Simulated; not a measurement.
An input:

Input:
```yaml
crystal:
  lattice:
    - [0.0, 4.24, 4.295]
    - [2.48, 0.0, 4.295]
    - [2.48, 4.24, 0.0]
  atoms:
    - { symbol: Cu, position: [0.75, 0.75, 0.75] }
    - { symbol: Cu, position: [0.25, 0.25, 0.25] }
    - { symbol: Al, position: [0.166667, 0.166667, 0.833333] }
    - { symbol: Al, position: [0.833333, 0.833333, 0.166667] }
    - { symbol: Al, position: [0.333333, 0.666667, 0.333333] }
    - { symbol: Al, position: [0.666667, 0.333333, 0.666667] }
kpoints:
  mp_grid: { grid: [9, 9, 9] }
basis: { xc_grid: 2 }
hamiltonian:
  xc: pbesol
  pseudopotentials: { paw: { folder: ./paw }, kind: paw }
scf:
  occupations: { method: gaussian, width: 0.1 }
relax:
  f_tol: 0.02
  max_steps: 150
  cell: {}
output: { eigenvalues: true }
```

**Question.** How many symmetry operations and irreducible k-points will the run report?

**Answer.** 8 operations, 125 of 729 k-points.

**Question.** With a cutoff of 420 eV, how many plane waves at Γ?

**Answer.** 1745.

It took about 100 core-seconds (a rough figure) on shared server cores.

The starting cell is slightly distorted to orthorhombic, hence the 8 operations. The PBEsol relaxation held this symmetry and ended, within a small tolerance, in the tetragonal space group I4/mcm. No spin polarisation was allowed.

Potentials: the earlier of the program's two PAW sets. The files were generated under PBE; for other functionals the program regenerates the frozen cores, and for LDA and PBEsol the local potential too.

The program is a plane-wave DFT code.
